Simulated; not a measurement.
Nb$_{6}$Co$_{16}$Si$_{7}$ in space group Fm-3m (No. 225; Pearson symbol cF116), DFT-r²SCAN with PAW potentials, all energies at zero smearing, with the estimated change up to a 700 eV cutoff added, with one set of potentials and settings (totals compare only within such a set). Cell of 29 atoms (6 Nb, 16 Co, 7 Si): -113973.041 eV.

```tsv
element	reference phase	E (eV/atom)
Nb	Im-3m, 1 atoms in the cell	-4563.6321
Co	Fm-3m, 1 atoms in the cell, spin-polarised	-5131.5584
Si	Fd-3m, 2 atoms in the cell	-639.0667
```

Formation energy per atom, worked out: (-113973.041 − 6×(-4563.6321) − 16×(-5131.5584) − 7×(-639.0667))/29 = -0.443 eV/atom (-43 kJ per mol of atoms), at 0 K, without zero-point energy or fitted corrections.

The first step of the workflow began from a Materials Project structure, measured or hypothetical; the Crystallography Open Database copy checked does not list it. Its standing as an ambient phase is unchecked. The cell was relaxed with r²SCAN under the symmetry of its start; whether a distortion lowers the energy is not shown. The run is not spin-polarised. The references are the lowest solids computed at this level, not always the standard phases.

Potentials: the later of the program's two PAW sets.
